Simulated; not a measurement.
A distorted cell of Cu$_{3}$N (ReO3 type, space group Pm-3m):

```xyz
4
Lattice="3.8270 0.0000 0.0000 0.0000 3.8270 0.0000 0.0000 0.0000 3.8270" Properties=species:S:1:pos:R:3 pbc="T T T"
N      0.0000     0.0000     0.0000
Cu     1.9135     0.0000     0.0000
Cu     0.0000     0.0000     1.9135
Cu    -0.3800     1.9135     0.0000
```

Method: PBE (plane waves to 420 eV, PAW, scalar-relativistic). k mesh 7×7×7 (Γ-centred), Fermi-Dirac smearing 0.05 eV. Energies are smeared free energies. Stress and pressure are positive under compression. Cu3N is run without spin polarisation. Cu3N was relaxed with its symmetry unable to fall.

What forces act on the atoms (eV/Å, Cartesian)?


```
atom      Fx     Fy     Fz
----  ------  -----  -----
N1    -0.306  0.000  0.000
Cu2   -0.695  0.000  0.000
Cu3   -0.010  0.000  0.000
Cu4    1.010  0.000  0.000
```

What is the stress tensor (GPa)?


```
   0.57     0.00     0.00
   0.00     1.29     0.00
   0.00     0.00    -0.93
```
The pressure, a third of the trace, is 0.31 GPa.

In it atom 4 sits (-0.380, 0.000, 0.000) Å away from its relaxed site. What is its energy relative to the relaxed cell?

166.9 meV/cell.

(A displaced cell: forces are minus the slopes of the energy, force constants its curvatures, and phonons follow from these.)
